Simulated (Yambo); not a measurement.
Yambo input for a free-standing BN monolayer (symmetry P-6m2, slab cell 13.0 Å high) under biaxial strain of +5 % in the plane (a = b = 2.6303 Å, c = 13.0000 Å, α = β = 90.00°, γ = 120.00°), on PBEsol (Quantum ESPRESSO, PseudoDojo norm-conserving, 84 Ry, scalar-relativistic) wavefunctions on a 30×30×1 mesh:

```
rim_cut
optics
chi
dipoles
kernel
RandQpts= 1000000
RandGvec= 2 Ry
CUTGeo= "slab z"
FFTGvecs= 30 Ry
Chimod= "HARTREE"
NGsBlkXd= 2 Ry
% QpntsRXd
 1 | 1 |
%
% BndsRnXd
 1 | 16 |
%
GrFnTpXd= "R"
% EnRngeXd
 0.0 | 20.0 | eV
%
% DmRngeXd
 0.2 | 0.2 | eV
%
CGrdSpXd= 50
ETStpsXd= 161
% LongDrXd
 1.0 | 0.0 | 0.0 |
%
```

First lines of the file o-*.alpha_q1_inv_rpa_dyson:

```
Polarizability  ( -<<X>> ) @ Q(1):   1.00000000     0.00000000     0.00000000    [q->0 direction]
#
# Polarizability units: length
#
# [ X ] Hartree size     :  17
# [GEN] GF Energies     : Perdew, Burke & Ernzerhof SOL(X)+Perdew, Burke & Ernzerhof SOL(C)
# [GEN] Green`s Function     : Retarded
#
# [GEN] Gauge     : Length
# [GEN] [r,Vnl] included     : yes
#
#    E[1] [eV]     Im(alpha)     Re(alpha)     Im(alpha_o)     Re(alpha_o)
#
     0.000000     -0.29081E-11     2.017614     0.81349E-19     2.048308
     0.125000     0.002406     2.018361     0.002476     2.049077
     0.250000     0.004827     2.020607     0.004969     2.051389
     0.375000     0.007281     2.024368     0.007496     2.055259
     0.500000     0.009784     2.029667     0.010073     2.060714
     0.625000     0.012354     2.036540     0.012720     2.067791
     0.750000     0.015010     2.045035     0.015456     2.076537
     0.875000     0.017773     2.055211     0.018303     2.087015
     1.000000     0.020665     2.067139     0.021286     2.099300
     1.125000     0.023714     2.080907     0.024430     2.113482
     1.250000     0.026947     2.096621     0.027767     2.129670
     1.375000     0.030399     2.114402     0.031332     2.147993
     1.500000     0.034110     2.134396     0.035166     2.168602
     1.625000     0.038125     2.156775     0.039316     2.191676
     1.750000     0.042498     2.181741     0.043842     2.217423
     1.875000     0.047297     2.209530     0.048810     2.246093
     2.000000     0.052600     2.240424     0.054305     2.277979
     2.125000     0.058506     2.274756     0.060430     2.313428
     2.250000     0.065135     2.312926     0.067312     2.352857
     2.375000     0.072641     2.355411     0.075111     2.396767
     2.500000     0.081218     2.402791     0.084033     2.445765
     2.625000     0.091119     2.455775     0.094343     2.500592
     2.750000     0.102676     2.515236     0.106393     2.562167
     2.875000     0.116334     2.582268     0.120653     2.631635
     3.000000     0.132707     2.658252     0.137772     2.710452
     3.125000     0.152658     2.744968     0.158667     2.800490
     3.250000     0.177441     2.844741     0.184669     2.904203
     3.375000     0.208948     2.960676     0.217793     3.024869
     3.500000     0.250158     3.097001     0.261217     3.166962
     3.625000     0.306027     3.259584     0.320242     3.336700
     3.750000     0.385374     3.456649     0.404323     3.542806
```
(The file goes on to the top of the energy range; α is in bohr.) Convergence of the RPA response with its 30×30×1 mesh was not tested.

Geometry strained from the cell relaxed with PBEsol, atoms relaxed again.
